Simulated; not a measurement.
A: Rh (fcc, Cu type), a = b = c = 3.830 Å, α = β = γ = 90.00°
B: LaBi (rock salt), a = 6.661 Å, b = 6.661 Å, c = 6.661 Å, α = 90.00°, β = 90.00°, γ = 90.00°
C: Mg$_{2}$Sn (antifluorite type, space group Fm-3m), a = 6.8161 Å, b = 6.8161 Å, c = 6.8161 Å, α = 90.00°, β = 90.00°, γ = 90.00°
D: SrVO3 (cubic perovskite), a = 3.8576 Å, b = 3.8576 Å, c = 3.8576 Å, α = 90.00°, β = 90.00°, γ = 90.00°

Scan: energy against volume (even scaling of the relaxed cell, symmetry kept). One method and one kind of scan serve all of them; meshes and ranges differ. All were relaxed with their symmetry unable to fall. At this level the bands of Mg2Sn touch or barely overlap; measurements give the solid a gap. LaBi is run without spin polarisation. Rh is run without spin polarisation. Spin-orbit coupling is left out. SrVO3 is run without spin polarisation and with no Hubbard U.

Problem. Order them by bulk modulus (fitted) (lowest first) at the level PBE (plane waves to 420 eV, PAW, scalar-relativistic).

Solution. C (40.5 GPa), B (47.2 GPa), D (181 GPa), A (256 GPa)

(A scan under strain: stresses follow from slopes of the energy per volume, elastic moduli from its curvatures.)
